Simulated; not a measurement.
C:
Space group R-3m, hexagonal axes (No. 166); a = b = 2.503 Å, c = 18.637 Å, α = β = 90.00°, γ = 120.00°

```csv
atom,site,symmetry,x,y,z
C,6c,3m,0.0000,0.0000,0.2643
C,6c,3m,0.0000,0.0000,0.1807
C,6c,3m,0.0000,0.0000,0.0412
```
(The calculation used a cell of 6 atoms; values per cell refer to that cell.)

Relaxed with PBEsol.

Task: Give the optical modes at the zone centre with their infrared activity from DFPT, PBEsol (plane waves, PAW).

Result: Transverse frequencies, without the LO–TO term; a row sums one degenerate level.

| ω (cm⁻¹) | degeneracy | IR ((D/Å)²/amu) | activity | symmetry |
|---|---|---|---|---|
| 464 | 2 | 0.00 | IR-inactive | Eu |
| 478 | 2 | 0.00 | IR-inactive | Eg |
| 877 | 1 | 0.00 | IR-inactive | A1g |
| 884 | 1 | 0.00 | IR-inactive | A2u |
| 1219 | 2 | 0.00 | IR-inactive | Eg |
| 1236 | 2 | 0.00 | IR-inactive | Eu |
| 1275 | 1 | 0.00 | IR-inactive | A1g |
| 1282 | 1 | 0.00 | IR-inactive | A2u |
| 1304 | 1 | 0.00 | IR-inactive | A1g |
| 1308 | 2 | 0.00 | IR-inactive | Eg |

The start of the workflow was typed in or built on a structure type; the Crystallography Open Database files this formula in space group No. 166, but the cells were not matched. It is not the phase usual at ambient conditions (space group No. 194, 227). Symmetry was held in the PBEsol relaxation; of distortions, only those at the zone centre were tested.

Potentials: the earlier of the program's two PAW sets. The files were generated under PBE; for other functionals the program regenerates the frozen cores, and for LDA and PBEsol the local potential too.
